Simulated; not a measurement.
Input file for the program:

Input:
```yaml
crystal:
  lattice:
    - [1.8556166599, -5.352026038, 0.0]
    - [1.8556166599, 5.352026038, 0.0]
    - [0.0, 0.0, 11.3214196651]
  atoms:
    - { symbol: Na, position: [0.4364546099, 0.5635453901, 0.3727092186] }
    - { symbol: Na, position: [0.5635453901, 0.4364546099, 0.8727092186] }
    - { symbol: Na, position: [0.8242945885, 0.1757054115, 0.0932254317] }
    - { symbol: Na, position: [0.1757054115, 0.8242945885, 0.5932254317] }
    - { symbol: Pd, position: [0.1352026553, 0.8647973447, 0.2515634244] }
    - { symbol: Pd, position: [0.8647973447, 0.1352026553, 0.7515634244] }
    - { symbol: Se, position: [0.7222761378, 0.2777238622, 0.3726027065] }
    - { symbol: Se, position: [0.2777238622, 0.7222761378, 0.8726027065] }
    - { symbol: Se, position: [0.5467970524, 0.4532029476, 0.1318992187] }
    - { symbol: Se, position: [0.4532029476, 0.5467970524, 0.6318992187] }
kpoints:
  mp_grid: { grid: [8, 8, 3] }
  band_path:
    path:
      - [[0.0, 0.0, 0.0], [-0.5, 0.5, 0.0], [-0.280052465, 0.719947535, 0.0]]  # Γ-Y-C_0
      - [[0.280052465, 0.280052465, 0.0], [0.0, 0.0, 0.0], [0.0, 0.0, 0.5], [0.280052465, 0.280052465, 0.5]]  # Σ_0-Γ-Z-A_0
      - [[-0.280052465, 0.719947535, 0.5], [-0.5, 0.5, 0.5], [-0.5, 0.5, 0.0]]  # E_0-T-Y
      - [[0.0, 0.0, 0.0], [0.0, 0.5, 0.0], [0.0, 0.5, 0.5], [0.0, 0.0, 0.5], [-0.5, 0.5, 0.5]]  # Γ-S-R-Z-T
      - [VBM, CBM]
    npoints: 10
hamiltonian:
  xc: r2scan
  pseudopotentials: { kind: paw }
scf:
  n_extra_bands: 20
  convergence: { dr2_threshold: 0.0000000001 }
  occupations: { method: fixed }
checkpoint: { write: static.run }
output:
  forces: true
  stress: true
  eigenvalues: true
  cutoff_correction: 700 eV
  dos:
    e_range: [-15.0, 12.0]
    de: 0.05
    nscf_kmesh: { grid: [12, 12, 4] }
    projected: { site_lists: { cell: [Na, Pd, Se] } }
```

Output (shortened):

```
Pseudopotential: Na, paw, valence charge 9
Pseudopotential: Pd, paw, valence charge 18
Pseudopotential: Se, paw, valence charge 16
Functional definition: r2SCAN
Crystal: 10 atoms, lattice volume = 224.873 Å³
Basis set: ecut = 500 eV, 5729 PW (Γ), exchange–correlation on 180×180×360 points (64 copies of the dense FFT grid, shifted against one another)
Bands: 88, of which v1, the nominal top of the filled ones, is band 68 counted from 1 (67 counted from 0)
Symmetry: 4 space group operations
Space group: Cmc21 (ITA 36), of the structure as read, at distance tolerance 6.1e-5 Å
k-points: 42 of 192 (time reversal used)
SCF iter   1: F=—  HF=-41847.934528 eV  |F-HF|=—  |Δ(HF+E_count)|=         —  Δρ=8.55e-3  dr2=9.64e-2  dr2_τ=8.38e-2  ethr=1.77e-3  ⟨swp⟩=4.1  Hψ=11480  notcnv=0  defer=752
preconditioner: auto → Resta (q_TF=auto, 2.509 Å⁻¹)
SCF iter   2: F=—  HF=-41847.996544 eV  |F-HF|=—  |Δ(HF+E_count)|=   6.20e-2  Δρ=4.08e-3  dr2=2.17e-2  dr2_τ=2.04e-3  ethr=7.09e-5  ⟨swp⟩=2.0  Hψ=7140  notcnv=0  defer=756
SCF iter   3: F=—  HF=-41847.997031 eV  |F-HF|=—  |Δ(HF+E_count)|=   4.86e-4  Δρ=1.50e-3  dr2=6.48e-3  dr2_τ=5.21e-4  ethr=1.60e-5  ⟨swp⟩=3.0  Hψ=6036  notcnv=0  defer=756
SCF iter   4: F=—  HF=-41847.996642 eV  |F-HF|=—  |Δ(HF+E_count)|=   3.88e-4  Δρ=7.28e-4  dr2=1.40e-3  dr2_τ=1.33e-4  ethr=4.77e-6  ⟨swp⟩=2.0  Hψ=4020  notcnv=0  defer=756
SCF iter   5: F=—  HF=-41847.996604 eV  |F-HF|=—  |Δ(HF+E_count)|=   3.82e-5  Δρ=2.04e-4  dr2=7.07e-5  dr2_τ=3.76e-6  ethr=1.03e-6  ⟨swp⟩=2.0  Hψ=4118  notcnv=0  defer=756
SCF iter   6: F=—  HF=-41847.996633 eV  |F-HF|=—  |Δ(HF+E_count)|=   2.86e-5  Δρ=6.92e-5  dr2=9.98e-6  dr2_τ=4.43e-7  ethr=5.20e-8  ⟨swp⟩=2.1  Hψ=5233  notcnv=0  defer=600
SCF iter   7: F=—  HF=-41847.996663 eV  |F-HF|=—  |Δ(HF+E_count)|=   2.99e-5  Δρ=1.50e-5  dr2=5.64e-7  dr2_τ=2.59e-8  ethr=7.34e-9  ⟨swp⟩=2.0  Hψ=4608  notcnv=0  defer=600
SCF iter   8: F=—  HF=-41847.996663 eV  |F-HF|=—  |Δ(HF+E_count)|=   2.67e-7  Δρ=4.50e-6  dr2=5.93e-8  dr2_τ=2.99e-9  ethr=4.15e-10  ⟨swp⟩=2.0  Hψ=5448  notcnv=0  defer=600
SCF iter  11: F=-41847.996663 eV  HF=-41847.996663 eV  |F-HF|=2.91e-11  |Δ(HF+E_count)|=  7.93e-10  Δρ=1.38e-7  dr2=4.56e-11  dr2_τ=1.94e-12  ethr=1.00e-12  ⟨swp⟩=13.0  Hψ=20103  notcnv=0
SCF 1 converged in 11 iterations: F = -41847.996663 eV  dr2 = 4.56e-11
NSCF: frozen V_eff on 52 k-points
NSCF: frozen V_eff on 52 k-points
NSCF: frozen V_eff on 52 k-points
NSCF: frozen V_eff on 52 k-points
NSCF: frozen V_eff on 52 k-points
NSCF: frozen V_eff on 34 k-points
NSCF: frozen V_eff on 6 k-points
NSCF: frozen V_eff on 18 k-points
NSCF: frozen V_eff on 5 k-points
NSCF: frozen V_eff on 7 k-points
NSCF: frozen V_eff on 7 k-points
NSCF: frozen V_eff on 7 k-points
NSCF: frozen V_eff on 5 k-points
NSCF: frozen V_eff on 5 k-points
NSCF: frozen V_eff on 13 k-points
NSCF: frozen V_eff on 5 k-points
NSCF: frozen V_eff on 9 k-points
NSCF: frozen V_eff on 5 k-points
NSCF: frozen V_eff on 125 k-points
NSCF: frozen V_eff on 129 k-points
SCF converged after 11 iterations
Free energy (F): -41847.996663 eV
Harris-Foulkes:  -41847.996663 eV  (|F-HF|=2.91e-11)
Internal energy: -41847.996663 eV  (E = F + TS)
E sigma→0 (E₀):  -41847.996663 eV
Estimated correction to a cutoff of 700 eV: -0.012773 eV
Fermi energy:    6.787578 eV
--- Per-component energies (eV) ---
  E_band       = -3156.783844
  E_kinetic    = 1993.496601
  E_local      = -21586.037821  (includes V_loc(G=0)·N_el)
  E_nonlocal   = -1482.393330
  E_hartree    = 9518.586593
  E_xc         = -863.328592
  E_vxc        = -1113.450228  (∫ρ·V_xc dr)
  E_paw        = -16316.284121  (= ΣΔE_a)
  E_vpaw       = -81.192852  (= ΣTr[D̂ρ^β])
  E_aug_tail   = -0.000619  (compensation charges beyond the density's cutoff)
  E_vtau       = 75.621243  (kinetic-family band-sum trace: ∫τ·v_τ [+ j·A + Jᵃ·Aᵃ] dr)
  E_ewald      = -13103.967050
  E_core_change = -8.068323  (= ΣΔE_core)
  E_smearing   =  0.000000  (= −TS)
  E_closure    =  0.000000  (closes the sum)
  Σ components = -41847.996663   (vs F -41847.996663, Δ=0.00e0)
  [band-id]    e_kinetic+e_local+e_nonlocal+2·e_hartree+e_vxc+e_vpaw+e_augmentation_tail+e_vtau = -3156.783821   (vs E_band -3156.783844, Δ=2.35e-5)
--- Forces (eV/Å), atoms counted from 1 ---
  atom   1  Na     0.00000000     0.00009319    -0.00005141
  atom   2  Na     0.00000000    -0.00009319    -0.00005141
  atom   3  Na     0.00000000     0.00038172    -0.00047154
  atom   4  Na     0.00000000    -0.00038172    -0.00047154
  atom   5  Pd     0.00000000    -0.00026959     0.00031269
  atom   6  Pd     0.00000000     0.00026959     0.00031269
  atom   7  Se     0.00000000    -0.00097741     0.00080442
  atom   8  Se     0.00000000     0.00097741     0.00080442
  atom   9  Se     0.00000000     0.00055696    -0.00071826
  atom  10  Se     0.00000000    -0.00055696    -0.00071826
  max |Σ_I F_I| component: 2.48e-4 eV/Å
--- Stress (GPa, compression-positive) ---
       -0.001222       0.000000       0.000000
        0.000000       0.004293       0.000000
        0.000000       0.000000      -0.007233
  P = ⅓ Tr σ = -0.0014 GPa (-0.014 kbar)
--- Band table (eV; the first three rows and the last of 42) ---
  k-point 0: bands = ["-79.5555", "-79.5555", "-47.1925", "-47.1925", "-46.9522", "-46.9522", "-44.6825", "-44.6825", "-44.6136", "-44.6136", "-44.0824", "-44.0823", "-40.9485", "-40.9485", "-40.9432", "-40.9432", "-40.9291", "-40.9291", "-40.9245", …
  k-point 1: bands = ["-79.5555", "-79.5555", "-47.1925", "-47.1925", "-46.9522", "-46.9522", "-44.6825", "-44.6825", "-44.6136", "-44.6136", "-44.0824", "-44.0823", "-40.9485", "-40.9485", "-40.9432", "-40.9432", "-40.9291", "-40.9291", "-40.9245", …
  k-point 2: bands = ["-79.5554", "-79.5554", "-47.1924", "-47.1924", "-46.9521", "-46.9521", "-44.6834", "-44.6834", "-44.6136", "-44.6136", "-44.0823", "-44.0823", "-40.9485", "-40.9485", "-40.9431", "-40.9431", "-40.9293", "-40.9293", "-40.9244", …
  k-point 41: bands = ["-79.5555", "-79.5555", "-47.1925", "-47.1925", "-46.9522", "-46.9522", "-44.6825", "-44.6825", "-44.6136", "-44.6136", "-44.0823", "-44.0823", "-40.9485", "-40.9485", "-40.9432", "-40.9432", "-40.9291", "-40.9291", "-40.9245", …
```

Cost: roughly 23 core-minutes on shared cores.

Space group Cmc2_1. The first step of the workflow began from a Materials Project structure, measured or hypothetical; the Crystallography Open Database copy checked does not list it. Whether it is the stable phase at ambient conditions was not checked. Symmetry was held in the r²SCAN relaxation; whether a distortion lowers the energy is not shown. The run is not spin-polarised. Scalar-relativistic: spin–orbit coupling is off unless named, which matters more the heavier the elements.

Potentials: the later of the program's two PAW sets.

The program is a plane-wave DFT code.
